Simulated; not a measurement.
ScGeCN:
```yaml
crystal:
  lattice:
    - [3.37899, 0.00000, 0.00000]
    - [-1.68950, 2.92629, 0.00000]
    - [0.00000, 0.00000, 5.28879]
  atoms:
    - { symbol: Sc, position: [0.33333, 0.66667, 0.52620] }
    - { symbol: Ge, position: [0.66667, 0.33333, 0.99923] }
    - { symbol: C, position: [0.33333, 0.66667, 0.09267] }
    - { symbol: N, position: [0.66667, 0.33333, 0.63189] }
```

Relaxed with PBEsol. Special points in fractions of this cell's reciprocal vectors: Γ (0.000, 0.000, 0.000); M (0.500, 0.000, 0.000); K (0.333, 0.333, 0.000); A (0.000, 0.000, 0.500); L (0.500, 0.000, 0.500); H (0.333, 0.333, 0.500).

Q: List the band energies nearest the valence-band maximum at these points for PBEsol (plane waves, PAW).

A: In eV from the valence-band maximum; about four levels below and three above (degenerate sets whole), none deeper than 8.9 eV; points with the same levels are listed once.

| k | below | above |
|---|---|---|
| Γ | -2.50 -2.50 -0.17 -0.17 -0.02 | 2.58 4.16 4.16 |
| M | -2.69 -2.42 -1.02 -0.16 | 2.88 3.30 4.46 |
| K | -3.48 -1.90 -1.86 0.00 | 2.33 3.97 4.45 |
| A | -2.49 -2.49 -1.46 -0.25 -0.25 | 3.61 4.58 4.58 |
| L | -2.62 -2.60 -0.82 -0.48 | 2.19 3.31 4.26 |
| H | -2.43 -1.98 -1.84 -0.46 | 2.29 2.80 4.61 |

Space group P3m1. The start of the workflow was typed in or built on a structure type; neither database checked (COD, Materials Project) lists it. Its standing as an ambient phase is unchecked. The PBEsol relaxation kept the symmetry of its start; its stability against distortions is not shown here. No spin polarisation was allowed. Spin–orbit coupling is left out wherever it is not named.

Potentials: the earlier of the program's two PAW sets. The files were generated under PBE; for other functionals the program regenerates the frozen cores, and for LDA and PBEsol the local potential too.
